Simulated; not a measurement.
GaAs:
```xyz
2
Lattice="0.0000 2.8296 2.8296 2.8296 0.0000 2.8296 2.8296 2.8296 0.0000" Properties=species:S:1:pos:R:3 pbc="T T T"
Ga     0.0000     0.0000     0.0000
As     4.2444     4.2444     4.2444
```

Tensor components refer to the Cartesian frame of this cell.

Give the high-frequency dielectric tensor and the Born effective charge tensors of the independent atoms from DFPT, PBEsol in a plane-wave PAW code.


ε∞:
```
14.2  0.00  0.00
0.00  14.2  0.00
0.00  0.00  14.2
```
Z* of atom 1 (Ga), rows: field, columns: displacement, in e:
```
2.12  0.00  0.00
0.00  2.12  0.00
0.00  0.00  2.12
```
Z* of atom 2 (As), rows: field, columns: displacement, in e:
```
-2.12   0.00   0.00
 0.00  -2.12   0.00
 0.00   0.00  -2.12
```

Space group F-43m (zinc blende). Symmetry was held in the PBEsol relaxation. Spin–orbit coupling is left out wherever it is not named.

Potentials: the earlier of the program's two PAW sets. The files were generated under PBE; for other functionals the program regenerates the frozen cores, and for LDA and PBEsol the local potential too.
